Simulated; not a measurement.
TlCl (CsCl type, Pm-3m) is relaxed with the unnamed program at the PBE level (PAW). What lattice parameters of the conventional cell result?

a = 3.900 Å.

Is it a metal or does it have a gap at this level?

A gap of 2.20 eV, direct.

The cell was relaxed with PBE under the symmetry of its start. Spin–orbit coupling is left out wherever it is not named.

Potentials: the later of the program's two PAW sets.
